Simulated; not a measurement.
WS2 (P6_3/mmc), relaxed with r²SCAN+D4 (plane waves, PAW): a = b = 3.1717 Å, c = 12.5516 Å, α = β = 90.00°, γ = 120.00°.

- gap (eV) = 1.18
- ΔH_f (eV/atom) = -0.93

Q: The same phase is relaxed and computed with PBE in the same code. What are the cell and these values now?

A: a = b = 3.188 Å, c = 14.850 Å, α = β = 90.00°, γ = 120.00°.

- gap (eV) = 1.63
- ΔH_f (eV/atom) = -0.83

Relaxed far from the usual cell of the phase: WS2, P6_3/mmc (W on 2c, S on 4f) with PBE. Weakly bound layers, chains or molecules computed without a dispersion correction, so cells and soft constants are ill determined: WS2, P6_3/mmc (W on 2c, S on 4f) with PBE. All cells were relaxed under the symmetry of their starts (and spin orders); stability against distortions was not tested throughout. Rows with no word on spin ran without spin polarisation. Scalar-relativistic: spin–orbit coupling is off unless named, which matters more the heavier the elements.

Potentials: the later of the program's two PAW sets.

The program is a plane-wave DFT code.

Formation energies count from the lowest solids of the elements computed at the same level, not from gases.
